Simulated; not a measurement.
## YbSi2Rh2, first-principles data

YbSi2Rh2:
```
YbSi2Rh2
1.0
   -2.02119     2.02119     4.96842
    2.02119    -2.02119     4.96842
    2.02119     2.02119    -4.96842
Yb Si Rh
1 2 2
Direct
  0.00000   0.00000   0.00000
  0.62419   0.62419   0.00000
  0.37581   0.37581   0.00000
  0.25000   0.75000   0.50000
  0.75000   0.25000   0.50000
```

Space group I4/mmm (No. 139); conventional cell a = 4.042 Å, b = 4.042 Å, c = 9.937 Å, α = 90.00°, β = 90.00°, γ = 90.00°.

Method: DFT-r²SCAN with PAW potentials. Structure relaxed to zero pressure with the same functional. Other levels are named where they apply.

### Cell and energy

| Item | Result |
|---|---|
| Volume per atom | 16.24 Å³ |
| Density | 8.90 g/cm³ |
| Formation energy from the elements (no fitted shifts) | -1.12 eV/atom |

### Electronic structure

| Quantity | Value |
|---|---|
| Electronic character | metallic (no gap) |
| Density of states at the Fermi level | 0.52 states/eV per atom (mean over ±0.08 eV) |
| Gap with spin–orbit coupling | none (metallic) |

### Mechanics

| Quantity | Value |
|---|---|
| Bulk modulus (Birch–Murnaghan fit) | 145 GPa |
| Pressure derivative B′ | 5.3 |

### Charges

| Quantity | Value |
|---|---|
| Bader charges | Yb +1.50, Si +0.31, Rh -1.06 e |

The first step of the workflow began from a Materials Project structure, measured or hypothetical; the Crystallography Open Database copy checked does not list it. Whether it is the stable phase at ambient conditions was not checked. Symmetry was held in the r²SCAN relaxation; whether a distortion lowers the energy is not shown. No spin polarisation was allowed. The 4f shell is in the valence. No Hubbard U is applied. The references are the lowest solids computed at this level, not always the standard phases. Scalar-relativistic: spin–orbit coupling is off unless named, which matters more the heavier the elements.

Potentials: the later of the program's two PAW sets.
